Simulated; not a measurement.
Input file:

```yaml
crystal:
  lattice:
    - [-3.30798608, 7.28682937, 3.13523761]
    - [3.30798608, -7.28682937, 3.13523761]
    - [3.30798608, 7.28682937, -3.13523761]
  atoms:
    - { symbol: K, position: [0.67640127, 0.24204324, 0.91844451] }
    - { symbol: K, position: [0.32359873, 0.75795676, 0.08155549] }
    - { symbol: K, position: [0.82359873, 0.74204324, 0.56564197] }
    - { symbol: K, position: [0.17640127, 0.25795676, 0.43435803] }
    - { symbol: Na, position: [0.75, 0.25, 0.5] }
    - { symbol: Na, position: [0.25, 0.75, 0.5] }
    - { symbol: Al, position: [0.25, 0.25, 0.0] }
    - { symbol: Al, position: [0.75, 0.75, 0.0] }
    - { symbol: P, position: [0.4092764, 0.30211323, 0.71138963] }
    - { symbol: P, position: [0.9092764, 0.19788677, 0.10716317] }
    - { symbol: P, position: [0.0907236, 0.80211323, 0.89283683] }
    - { symbol: P, position: [0.5907236, 0.69788677, 0.28861037] }
basis:
  ecutwfc: 500
kpoints:
  mp_grid: { grid: [6, 6, 6] }
hamiltonian:
  xc: r2scan
scf:
  occupations: { method: gaussian, width: 0.02 }
output:
  forces: true
  stress: true
  eigenvalues: true
  write_density: true
  write_potential: true
  elf: true
  volumetric_format: npy
relax:
  adjacent_minimum: "off"
  f_tol: 0.02
  max_steps: 70
  cell: { stress_tol: 0.1 }
```

Command:
```bash
dft run input.yaml --threads 2 --pin off --max-ram 5120MiB --backend cpu --events-out ev --progress --plain --runs-dir out
```

Level of theory: DFT r2SCAN, scalar-relativistic, plane waves, PAW.

Part of what the program printed, abridged (final results; tables in files aren't shown):

```
SCF 3 converged in 4 iterations: F = -13273.106355 eV  dr2 = 1.03e-10
SCF converged after 4 iterations
Free energy (F): -13273.106355 eV
Harris-Foulkes:  -13273.106355 eV  (|F-HF|=5.46e-12)
Internal energy: -13273.106355 eV  (E = F + TS)
E sigma→0 (E₀):  -13273.106355 eV
Fermi energy:    5.722259 eV
--- Per-component energies (eV) ---
  E_band       = -858.185914
  E_kinetic    = 1586.965476
  E_local      = -5448.897485  (includes V_loc(G=0)·N_el)
  E_nonlocal   = 434.769071
  E_hartree    = 1963.075032
  E_xc         = -919.410895
  E_vxc        = -1181.230420  (∫ρ·V_xc dr)
  E_paw        = -6936.063782  (= ΣΔE_a)
  E_vpaw       = -243.924642  (= ΣTr[D̂ρ^β])
  E_aug_tail   = -0.000011  (compensation charges beyond the density's cutoff)
  E_vtau       = 67.981928  (kinetic-family band-sum trace: ∫τ·v_τ [+ j·A + Jᵃ·Aᵃ] dr)
  E_ewald      = -3952.222900
  E_core_change = -1.320860  (= ΣΔE_core)
  E_smearing   =  0.000000  (= −TS)
--- Forces (eV/Å), atoms counted from 1 ---
  atom   1  K     -0.00982750    -0.00136404     0.00000000
  atom   2  K      0.00982750     0.00136404     0.00000000
  atom   3  K     -0.00982750     0.00136404     0.00000000
  atom   4  K      0.00982750    -0.00136404     0.00000000
  atom   5  Na     0.00000000     0.00000000     0.00000000
  atom   6  Na     0.00000000     0.00000000     0.00000000
  atom   7  Al     0.00000000     0.00000000     0.00000000
  atom   8  Al     0.00000000     0.00000000     0.00000000
  atom   9  P     -0.00949770    -0.00621077     0.00000000
  atom  10  P      0.00949770    -0.00621077     0.00000000
  atom  11  P     -0.00949770     0.00621077     0.00000000
  atom  12  P      0.00949770     0.00621077     0.00000000
--- Stress (GPa, compression-positive) ---
       -0.018282       0.000000       0.000000
        0.000000       0.009599       0.000000
        0.000000       0.000000       0.035757
  P = ⅓ Tr σ = 0.0090 GPa (0.090 kbar)
--- Band table (eV; the first three rows and the last of 46) ---
  k-point 0: bands = ["-49.1862", "-49.1800", "-27.2061", "-27.1889", "-27.1821", "-27.1737", "-19.6682", "-19.6608", "-19.6475", "-19.5817", "-19.5663", "-19.5648", "-10.0703", "-10.0514", "-10.0231", "-10.0008", "-9.9941", "-9.9535", "-9.9234", "-9.9145", "-9.8859", "-9.8857", "-9.8558", "-9.8477", "-5.9326", "-4.4939", "-4.2884", "-4.2880", "0.1083", "0.6871", "1.8322", "2.7639", "2.8178", "2.8378", "2.9346", "3.1143", "4.0812", "4.3548", "4.3713", "4.3754", "6.7686", "7.3123", "7.3600", "8.5215", "8.8633", "9.0115", "9.0145", "9.0296", "9.3856", "9.7357", "9.9306", "9.9603"]
  k-point 1: bands = ["-49.1862", "-49.1800", "-27.2050", "-27.1900", "-27.1815", "-27.1743", "-19.6682", "-19.6608", "-19.6475", "-19.5817", "-19.5663", "-19.5648", "-10.0658", "-10.0488", "-10.0220", "-10.0056", "-9.9976", "-9.9664", "-9.9307", "-9.8972", "-9.8835", "-9.8810", "-9.8576", "-9.8550", "-5.8992", "-4.4934", "-4.3234", "-4.2879", "0.1298", "0.7488", "1.7881", "2.7548", "2.7597", "2.7720", "3.0702", "3.1292", "3.9513", "4.1515", "4.3160", "4.5139", "7.1752", "7.4261", "7.5523", "8.3925", "8.6513", "8.8874", "8.9684", "9.1901", "9.4438", "9.4762", "9.8684", "10.0936"]
  k-point 2: bands = ["-49.1862", "-49.1800", "-27.2018", "-27.1932", "-27.1800", "-27.1758", "-19.6682", "-19.6608", "-19.6475", "-19.5818", "-19.5664", "-19.5648", "-10.0535", "-10.0401", "-10.0225", "-10.0187", "-10.0039", "-9.9883", "-9.9279", "-9.8928", "-9.8777", "-9.8752", "-9.8628", "-9.8585", "-5.8285", "-4.4919", "-4.3984", "-4.2872", "0.1753", "0.8936", "1.7033", "2.6116", "2.7461", "2.7877", "2.9610", "3.3819", "3.6183", "4.0756", "4.2386", "4.6443", "7.5053", "7.7838", "8.1272", "8.2398", "8.3825", "8.7215", "9.0581", "9.2247", "9.4377", "9.7062", "9.7662", "9.9611"]
  k-point 45: bands = ["-49.1862", "-49.1800", "-27.2061", "-27.1889", "-27.1820", "-27.1738", "-19.6682", "-19.6608", "-19.6475", "-19.5817", "-19.5663", "-19.5648", "-10.0734", "-10.0550", "-10.0117", "-9.9999", "-9.9943", "-9.9494", "-9.9443", "-9.9196", "-9.8826", "-9.8764", "-9.8566", "-9.8489", "-5.8380", "-4.5212", "-4.3726", "-4.3202", "0.1275", "0.7812", "1.9773", "2.7345", "2.8060", "2.8800", "3.1298", "3.2063", "3.3254", "4.3261", "4.3925", "4.4255", "7.4124", "7.9321", "7.9819", "7.9983", "8.0582", "8.1914", "8.4223", "8.5216", "8.5260", "10.6914", "10.6956", "10.7670"]
--- Relaxed structure (2 steps of the walk, 2 accepted, 1 SCFs on fresh bases) ---
  F+E_penalty+E_count = -13273.10635483 eV   max|allowed force component| = 9.827e-3 eV/Å   (the final SCF, on the basis selected at the relaxed cell)
  cell:  # Å, volume = 302.4015 Å³
    - [-3.30829571, 7.28558908, 3.13656990]
    - [3.30829571, -7.28558908, 3.13656990]
    - [3.30829571, 7.28558908, -3.13656990]
  atoms:
    - { symbol: K, position: [0.67623473, 0.24092865, 0.91716339] }
    - { symbol: K, position: [0.32376526, 0.75907134, 0.08283660] }
    - { symbol: K, position: [0.82376526, 0.74092865, 0.56469392] }
    - { symbol: K, position: [0.17623473, 0.25907134, 0.43530607] }
    - { symbol: Na, position: [0.75000000, 0.24999999, 0.50000000] }
    - { symbol: Na, position: [0.24999999, 0.75, 0.49999999] }
    - { symbol: Al, position: [0.25, 0.25, 0.0] }
    - { symbol: Al, position: [0.74999999, 0.74999999, 0.0] }
    - { symbol: P, position: [0.40892678, 0.30199205, 0.71091884] }
    - { symbol: P, position: [0.90892678, 0.19800794, 0.10693472] }
    - { symbol: P, position: [0.09107321, 0.80199205, 0.89306527] }
    - { symbol: P, position: [0.59107321, 0.69800794, 0.28908115] }
```

The relaxation met its thresholds.

It took 3 min on 2 threads of Intel(R) Xeon(R) Platinum 8259CL CPU @ 2.50GHz (Skylake/Cascade Lake), on a shared host, peak memory 2.1 GiB.